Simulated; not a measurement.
CdF₂ (fluorite, Fm-3m) at seven volumes, r²SCAN (plane waves, PAW), scaled uniformly. One row is withheld.

```csv
V (Å³/atom),P (GPa),gap on the k-mesh (eV)
11.885,13.31,4.16
12.277,8.08,4.04
12.668,3.68,3.92
13.060,-0.01,3.81
13.452,-3.12,3.70
13.844,-5.73,3.60
14.236,?,?
```

**Question.** Fit the shown pressures and predict the withheld one.

**Answer.** Third-order Birch–Murnaghan: P = (3/2)B₀(x^(7/2) − x^(5/2))[1 + (3/4)(B′ − 4)(x − 1)] with x = (V₀/V)^(2/3). Least squares on the six rows gives V₀ = 13.059 Å³/atom, B₀ = 112.8 GPa, B′ = 4.78. At V = 14.236, x = 0.9441 and P = -7.92 GPa. The run itself gave -7.93 GPa.

**Question.** Do the same for the gap.

**Answer.** A parabola in y = ln(V/V₀) gives E_g = 3.81 + (-3.7)y + (1)y² eV; at y = 0.0863 that is 3.50 eV. The run gave 3.49 eV.

Symmetry was held in the r²SCAN relaxation. Spin–orbit coupling is left out wherever it is not named.

Potentials: the earlier of the program's two PAW sets. The files were generated under PBE; for other functionals the program regenerates the frozen cores, and for LDA and PBEsol the local potential too.
